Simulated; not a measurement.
Input for the program (plane-wave DFT, PAW):

```yaml
crystal:
  lattice:
    - [0.0, 3.1749583152, 3.1749583152]
    - [3.1749583152, 0.0, 3.1749583152]
    - [3.1749583152, 3.1749583152, 0.0]
  atoms:
    - { symbol: Nb, position: [0.25, 0.25, 0.25] }
    - { symbol: Nb, position: [0.75, 0.75, 0.75] }
    - { symbol: Nb, position: [0.5, 0.5, 0.5] }
    - { symbol: Ag, position: [0.0, 0.0, 0.0] }
basis:
  ecutwfc: 420
kpoints:
  mp_grid: { grid: [12, 12, 12] }
hamiltonian:
  xc: pbe
scf:
  occupations: { method: gaussian, width: 0.1 }
output:
  forces: true
  stress: true
  eigenvalues: true
  populations: true
```

It can be run as
```bash
dft run input.yaml --threads 1 --pin off --backend cpu --events-out ev --progress --plain --runs-dir out  # memory cap (--max-ram) not shown
```

All numbers below come from DFT PBE, scalar-relativistic, plane waves, PAW.

Part of what the program printed, abridged (final results; tables in files aren't shown):

```
SCF 1 converged in 6 iterations: F = -21245.728630 eV  dr2 = 2.66e-8
SCF converged after 6 iterations
Free energy (F): -21245.728630 eV
Harris-Foulkes:  -21245.728630 eV  (|F-HF|=1.82e-8)
Internal energy: -21245.707211 eV  (E = F + TS)
E sigma→0 (E₀):  -21245.717921 eV
Entropy (-TS):   -0.021419 eV (-5.355 meV/atom)
Fermi energy:    20.506244 eV
--- Per-component energies (eV) ---
  E_band       = -311.373265
  E_kinetic    = 1726.280240
  E_local      = -4175.075860  (includes V_loc(G=0)·N_el)
  E_nonlocal   = 438.328423
  E_hartree    = 1656.445603
  E_xc         = -718.203163
  E_vxc        = -882.921078  (∫ρ·V_xc dr)
  E_paw        = -13120.126925  (= ΣΔE_a)
  E_vpaw       = -730.868118  (= ΣTr[D̂ρ^β])
  E_aug_tail   = 0.000330  (compensation charges beyond the density's cutoff)
  E_ewald      = -7053.355859
  E_smearing   = -0.021419  (= −TS)
--- Forces (eV/Å), atoms counted from 1 ---
  atom   1  Nb     0.00000000     0.00000000     0.00000000
  atom   2  Nb     0.00000000     0.00000000     0.00000000
  atom   3  Nb     0.00000000     0.00000000     0.00000000
  atom   4  Ag     0.00000000     0.00000000     0.00000000
--- Stress (GPa, compression-positive) ---
       25.124696       0.000000       0.000000
        0.000000      25.124696       0.000000
        0.000000       0.000000      25.124696
  P = ⅓ Tr σ = 25.1247 GPa (251.247 kbar)
--- Band table (eV; the first three rows and the last of 72) ---
  k-point 0: bands = ["-72.6897", "-36.1411", "-36.1411", "-36.1411", "-34.2903", "-34.1207", "-33.4870", "-10.4915", "-10.4915", "-10.4915", "-10.4697", "-10.4697", "-10.4697", "-9.4799", "-9.4799", "-9.4799", "13.1602", "13.9628", "13.9628", "14.7124", "14.7124", "14.7124", "18.1315", "18.1315", "18.1315", "18.6046", "18.6046", "19.8229", "19.8229", "19.8229", "24.1709", "24.1709", "24.3264", "24.3264", "24.3264"]
  k-point 1: bands = ["-72.6897", "-36.1415", "-36.1411", "-36.1411", "-34.2851", "-34.1224", "-33.4905", "-10.5698", "-10.5304", "-10.5304", "-10.4344", "-10.4344", "-10.3795", "-9.4923", "-9.4758", "-9.4758", "13.2731", "14.0094", "14.0094", "14.6827", "14.7050", "14.7050", "17.9857", "17.9857", "18.0571", "18.7910", "18.7910", "19.7978", "19.7978", "19.8927", "23.8295", "23.9722", "23.9722", "24.1351", "24.1351"]
  k-point 2: bands = ["-72.6897", "-36.1427", "-36.1412", "-36.1412", "-34.2704", "-34.1272", "-33.5000", "-10.6289", "-10.5776", "-10.5776", "-10.3971", "-10.3971", "-10.2938", "-9.5202", "-9.4647", "-9.4647", "13.5936", "14.1393", "14.1393", "14.6131", "14.6855", "14.6855", "17.7958", "17.7958", "17.9127", "19.0274", "19.0274", "19.8030", "19.8030", "19.9838", "22.7887", "23.4112", "23.4112", "24.0421", "24.0421"]
  k-point 71: bands = ["-72.6897", "-36.1450", "-36.1450", "-36.1415", "-34.1654", "-34.1654", "-33.5651", "-10.9280", "-10.6060", "-10.6060", "-10.5293", "-10.1282", "-10.1270", "-9.4970", "-9.4970", "-9.3732", "14.3318", "14.3318", "14.3813", "14.6417", "14.6931", "15.8109", "17.3470", "17.3470", "19.0490", "19.0905", "19.3889", "19.5347", "19.5347", "20.7730", "20.7730", "22.2798", "22.8055", "23.5042", "23.7830"]
--- Löwdin populations: 4 sites ---
  site symbol q [e]
     0     Nb     13.0874
     1     Nb     13.0874
     2     Nb     13.2759
     3     Ag     18.2699
  spilling = 0.004819 (of n_electrons = 58.000000)
```

The run converged.

The PBE single point behind this (4 atoms in its input) took 9.5 s of wall time on one thread (processor not recorded). The program was a development build.
